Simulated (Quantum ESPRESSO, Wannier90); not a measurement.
MoS₂ monolayer, plane waves to Wannier functions

Cell from Materials Project (mp-1018809), symmetrised, no further relaxation. Method: PBEsol plane waves in Quantum ESPRESSO 7.5 (PseudoDojo norm-conserving files, 64 Ry, no spin polarisation, no spin-orbit coupling), Bloch states on a 12×12×1 mesh through Γ, Wannier90 4.0.1. Density: 12×12×1 mesh, cold smearing 0.01 Ry. The layer is cut from the bulk entry, unrelaxed, and repeats every 17.1 Å along c.

```
begin unit_cell_cart
ang
    3.1854298692    0.0000000000    0.0000000000
   -1.5927149346    2.7586631887    0.0000000000
    0.0000000000    0.0000000000   17.1032472772
end unit_cell_cart
mp_grid = 12 12 1
```

Task: Which shells of neighbouring k-points and which b-vectors and weights does Wannier90 pick for this cell and mesh?

Result: 
```
 *---------------------------------- K-MESH ----------------------------------*
 +----------------------------------------------------------------------------+
 |                    Distance to Nearest-Neighbour Shells                    |
 |                    ------------------------------------                    |
 |          Shell             Distance (Ang^-1)          Multiplicity         |
 |          -----             -----------------          ------------         |
 |             1                   0.189802                      6            |
 |             2                   0.328746                      6            |
 |             3                   0.367368                      2            |
 |             4                   0.379603                      6            |
 |             5                   0.413502                     12            |
 |             6                   0.492984                     12            |
 |             7                   0.502168                     12            |
 |             8                   0.528259                     12            |
       ... (lines left out)
 +----------------------------------------------------------------------------+
 | The b-vectors are chosen automatically                                     |
 | SVD found small singular value, Rejecting this shell and trying the next   |
 | The following shells are used:                       1,  3                 |
 +----------------------------------------------------------------------------+
 |                        Shell   # Nearest-Neighbours                        |
 |                        -----   --------------------                        |
 |                          1               6                                 |
 |                          2               2                                 |
 +----------------------------------------------------------------------------+
 | Completeness relation is fully satisfied [Eq. (B1), PRB 56, 12847 (1997)]  |
 +----------------------------------------------------------------------------+
 |                  b_k Vectors (Ang^-1) and Weights (Ang^2)                  |
 |                  ----------------------------------------                  |
 |            No.         b_k(x)      b_k(y)      b_k(z)        w_b           |
 |            ---        --------------------------------     --------        |
 |             1         0.000000    0.189802    0.000000     9.252921        |
 |             2         0.164373    0.094901    0.000000     9.252921        |
 |             3         0.000000   -0.189802    0.000000     9.252921        |
 |             4         0.164373   -0.094901    0.000000     9.252921        |
 |             5        -0.164373   -0.094901    0.000000     9.252921        |
 |             6        -0.164373    0.094901    0.000000     9.252921        |
 |             7         0.000000    0.000000    0.367368     3.704823        |
 |             8         0.000000    0.000000   -0.367368     3.704823        |
```
